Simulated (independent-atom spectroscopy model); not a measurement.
Computed as the mass-weighted sum of elemental attenuation coefficients from the Elam tables. Densities come from database cells, mostly DFT-relaxed, and some compounds are hypothetical. Photon energy 50 keV.

Question: Order these materials by μ/ρ (cm²/g), smallest first.
A. InAg₃P₂O₈ (5.658 g/cm³)
B. YCo₉Si₂ (7.702 g/cm³)
C. PrFe₄As₁₂ (7.331 g/cm³)
D. Nb₄CoSi (7.817 g/cm³)
E. Rb₃MnF₇ (3.966 g/cm³)
F. NdSi₂Ni₂ (6.798 g/cm³)

Answer: B (2.479), E (3.117), C (4.716), D (5.686), A (6.839), F (8.480).
